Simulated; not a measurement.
YN (rock salt)

```yaml
crystal:
  lattice:
    - [0.00000, 4.90583, 4.90583]
    - [2.45292, 2.45292, 4.90583]
    - [2.45292, 2.45292, 0.00000]
  atoms:
    - { symbol: N, position: [0.00000, 0.00000, 0.00000] }
    - { symbol: N, position: [0.50000, 0.00000, 0.00000] }
    - { symbol: Y, position: [0.00000, 0.50000, 0.50000] }
    - { symbol: Y, position: [0.50000, 0.50000, 0.50000] }
```

The atoms are displaced by Q × the pattern below (from a DFPT mode at X = (0.5, 0.5, 0.0), largest move 1; Q in Å), at fixed cell. (q is in reciprocal vectors of the primitive cell; the cell shown is doubled to hold the pattern.)

```json
[
 {"atom": "N1", "x": "0.000", "y": "0.000", "z": "0.616"},
 {"atom": "N2", "x": "0.000", "y": "0.000", "z": "-0.616"},
 {"atom": "Y3", "x": "0.000", "y": "0.000", "z": "-1.000"},
 {"atom": "Y4", "x": "0.000", "y": "0.000", "z": "1.000"}
]
```

All values below come from PBE (plane waves to 420 eV, PAW, scalar-relativistic). k mesh 12×12×12 (Γ-centred), Fermi-Dirac smearing 0.05 eV. Energies are smeared free energies. Stress and pressure are positive under compression. YN is run without spin polarisation. YN was relaxed with its symmetry unable to fall. The zero of ΔE is the undisplaced structure.

```json
[
 {"Q (Å)": "-0.280", "−dE/dQ from forces (eV/Å)": "16.912", "ΔE (meV/cell)": "1829", "P (GPa)": "[?]"},
 {"Q (Å)": "-0.233", "−dE/dQ from forces (eV/Å)": "[?]", "ΔE (meV/cell)": "1158", "P (GPa)": "13.4"},
 {"Q (Å)": "-0.187", "−dE/dQ from forces (eV/Å)": "[?]", "ΔE (meV/cell)": "685", "P (GPa)": "8.3"},
 {"Q (Å)": "-0.140", "−dE/dQ from forces (eV/Å)": "5.591", "ΔE (meV/cell)": "361", "P (GPa)": "4.6"},
 {"Q (Å)": "-0.093", "−dE/dQ from forces (eV/Å)": "3.409", "ΔE (meV/cell)": "153", "P (GPa)": "2.0"},
 {"Q (Å)": "-0.047", "−dE/dQ from forces (eV/Å)": "1.613", "ΔE (meV/cell)": "37", "P (GPa)": "0.5"},
 {"Q (Å)": "0.000", "−dE/dQ from forces (eV/Å)": "0.000", "ΔE (meV/cell)": "0", "P (GPa)": "0.0"},
 {"Q (Å)": "0.047", "−dE/dQ from forces (eV/Å)": "-1.613", "ΔE (meV/cell)": "37", "P (GPa)": "0.5"},
 {"Q (Å)": "0.093", "−dE/dQ from forces (eV/Å)": "-3.409", "ΔE (meV/cell)": "153", "P (GPa)": "2.0"},
 {"Q (Å)": "0.140", "−dE/dQ from forces (eV/Å)": "-5.591", "ΔE (meV/cell)": "361", "P (GPa)": "4.6"},
 {"Q (Å)": "0.187", "−dE/dQ from forces (eV/Å)": "[?]", "ΔE (meV/cell)": "685", "P (GPa)": "8.3"},
 {"Q (Å)": "0.233", "−dE/dQ from forces (eV/Å)": "[?]", "ΔE (meV/cell)": "1158", "P (GPa)": "13.4"},
 {"Q (Å)": "0.280", "−dE/dQ from forces (eV/Å)": "-16.912", "ΔE (meV/cell)": "1829", "P (GPa)": "[?]"}
]
```

Complete the blanks.


- -0.280, P (GPa): 19.9
- -0.233, −dE/dQ from forces (eV/Å): 12.059
- -0.187, −dE/dQ from forces (eV/Å): 8.385
- 0.187, −dE/dQ from forces (eV/Å): -8.385
- 0.233, −dE/dQ from forces (eV/Å): -12.059
- 0.280, P (GPa): 19.9

(For displaced atoms, the force is minus the slope of the energy, and its curvature is a force constant, which sets phonon frequencies.)
